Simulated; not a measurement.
# ZnSe3: balancing the decomposition

Computed with DFT PBE, scalar-relativistic, plane waves, PAW. All cells share a 420 eV cutoff and Γ-centred k meshes spaced at most about 0.3 Å⁻¹ (about 0.25 or finer for metals, 2π included). No spin polarisation.

Formation energies are uncorrected and refer to the elements' standard structures at the same level.

These are static total energies at zero pressure. No dispersion correction is applied, so the spacing and binding between layers, chains or molecules are poorly described (ZnSe3 Cmmm). The reference form of Se is held partly by dispersion forces, which this level lacks.

A trial structure of ZnSe3 (reached from: random cell; relaxed: space group Cmmm (No. 65), a = 5.193 Å, b = 10.402 Å, c = 3.717 Å) has a formation energy of 0.066 eV/atom. At its composition the lowest mixture among the elements and 2 reference phases computed alike (others may be missing) consists of these:

| phase | source | ΔE_f (eV/atom) |
| --- | --- | --- |
| Se (solid) | element | 0.000 |
| ZnSe (F-43m) | Materials Project | -0.713 |

Task: Write the balanced decomposition and find its energy per atom, per formula unit and per mole of formula units.

Result: Balancing Zn and Se gives ZnSe3 → 2 Se + ZnSe. The left side holds 4 atoms, and the products take 2/4 (Se) and 2/4 (ZnSe) of them. The mixture therefore lies at 2/4 × (0.000) + 2/4 × (-0.713) = -0.357 eV/atom. The reaction energy is -0.357 − (0.066) = -0.423 eV/atom. Times 4 atoms that is -1.692 eV per ZnSe3, and times 96.485 it is -163 kJ per mole of ZnSe3. Decomposition is downhill, so the trial structure is unstable against this mixture.
